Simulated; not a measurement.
SiC (zinc blende), relaxed and computed with several functionals (plane waves, PAW).

```
functional       a (Å)    gap (eV)  B₀ by P(V) fit (GPa)
----------  ----------  ----------  --------------------
PBE         (withheld)  (withheld)            (withheld)
LDA              4.329        1.30                   230
HSE06            4.349        2.22                   233
```

Problem. Fill in the missing entries.

Solution. 
- PBE, a (Å): 4.380
- PBE, gap (eV): 1.37
- PBE, B₀ by P(V) fit (GPa): 213

All cells were relaxed under the symmetry of their starts (and spin orders); stability against distortions was not tested throughout.

Potentials: the earlier of the program's two PAW sets. The files were generated under PBE; for other functionals the program regenerates the frozen cores, and for LDA and PBEsol the local potential too.

The program is a plane-wave DFT code.
